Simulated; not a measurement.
A generated cell, not matched to a known phase here, of TiH₂: Fddd, origin choice 1 (No. 70), oF24; a = 3.147 Å, b = 5.484 Å, c = 10.658 Å, α = 90.00°, β = 90.00°, γ = 90.00°; H 16f (0.000, 0.333, 0.000); Ti 8a (0.000, 0.000, 0.000). Level of theory: r2SCAN (plane waves to 500 eV, PAW, scalar-relativistic). Element references, the lowest calculated here: H (Pa-3, a generated molecular cell), Ti (P6/mmm, not the ambient form); gases are represented by their molecular solids.

Total energies (eV/atom, σ → 0; comparable only within this code, potentials and settings):

| phase | E (eV/atom) |
|---|---|
| TiH2 (Fddd) | -845.661 |
| H (Pa-3) | -15.945 |
| Ti (P6/mmm) | -2504.386 |

Task: What is the formation energy of this Fddd form of TiH2 from the elements?

Result: E_f = -845.661 − [1 × (-2504.386) + 2 × (-15.945)] / 3 = -0.24 eV/atom (-0.7 eV per formula unit).

A lower structure of this composition may exist.

Static energies, no anion corrections, no zero-point energy. Values are rounded to 0.01 eV/atom. Not shown to be the ambient phase of their composition (a lower form may be missing, and a cell relaxed within its start's symmetry can be a saddle point): TiH2 (Fddd). The compounds carry no spin polarisation.
